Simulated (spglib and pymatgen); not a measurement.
Film: YB2, P6/mmm (No. 191), a = b = 3.3008 Å, c = 3.8625 Å, α = β = 90.00°, γ = 120.00°.

Substrate: InP, F-43m (No. 216), a = b = c = 5.9039 Å, α = β = γ = 90.00°; face (110).

How well do low-index faces of YB2 match InP (110)? Give a small common cell within about 3 % in length and 1 % in angle.

One answer among several that fit: lattice matching after Zur and McGill, cells up to 250 Å², about 3 % in length and 1 % in angle, strain as put on the film; geometry alone, chemistry at the interface ignored.

| film face | film meshes | substrate meshes | area (Å²) | side 1 (Å) | side 2 (Å) | angle (°) | strain 1 (%) | strain 2 (%) |
|---|---|---|---|---|---|---|---|---|
| (001) | 26 | 10 | 246.5 | 11.81 | 20.87 | 90.0 | -0.8 | +1.3 |
| (100) | 15 | 8 | 197.2 | 11.81 | 16.70 | 90.0 | +1.9 | +1.2 |
| (110) | 9 | 8 | 197.2 | 11.81 | 16.70 | 90.0 | +1.9 | -2.6 |
| (101) | none | – | – | – | – | – | – | – |

InP: Coordinates from mp-20351 of the Materials Project (computed, not measured).

The structure is the DFT-relaxed one (GGA, GGA+U or r2SCAN) of Materials Project entry mp-1542. Worked out with spglib and pymatgen to 0.01 Å.
